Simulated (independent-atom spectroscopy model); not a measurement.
X-ray reflectivity of Ru / MgO

Calculated: specular X-ray reflectivity by Parratt recursion with Névot-Croce roughness and Henke factors; no beam divergence or background; θ is the grazing angle of incidence, not 2θ. Photon energy 8047.8 eV; layers from the top.

```tsv
layer	density (g/cm³)	thickness (nm)	roughness of its top (nm)
Ru	11.01	1.69	0.2
MgO	3.58	substrate	0.56
```

```
θ (°)  log₁₀ R
  0.1    -0.02
 0.15    -0.03
  0.2    -0.04
 0.25    -0.06
  0.3    -0.54
 0.35    -0.85
  0.4    -1.06
 0.45    -1.21
  0.5    -1.35
 0.55    -1.47
  0.6    -1.58
 0.65    -1.68
  0.7    -1.77
 0.75    -1.86
  0.8    -1.95
 0.85    -2.03
  0.9    -2.12
 0.95    -2.20
    1    -2.28
 1.05    -2.36
  1.1    -2.44
 1.15    -2.52
  1.2    -2.60
 1.25    -2.67
  1.3    -2.75
 1.35    -2.83
  1.4    -2.91
 1.45    -2.99
  1.5    -3.07
 1.55    -3.16
  1.6    -3.24
 1.65    -3.32
  1.7    -3.40
 1.75    -3.48
  1.8    -3.56
 1.85    -3.64
  1.9    -3.72
 1.95    -3.80
    2    -3.88
 2.05    -3.95
  2.1    -4.02
 2.15    -4.09
  2.2    -4.16
 2.25    -4.22
  2.3    -4.28
 2.35    -4.34
  2.4    -4.39
 2.45    -4.44
  2.5    -4.48
 2.55    -4.52
  2.6    -4.56
 2.65    -4.60
  2.7    -4.63
 2.75    -4.67
  2.8    -4.70
 2.85    -4.74
  2.9    -4.77
 2.95    -4.80
    3    -4.83
 3.05    -4.87
```

The reflectivity stays below one half from 0.3° on. Away from its ends the grid shows no minima deeper than 0.02 in log₁₀ R, and log₁₀ R is -4.9 at 3.05°.
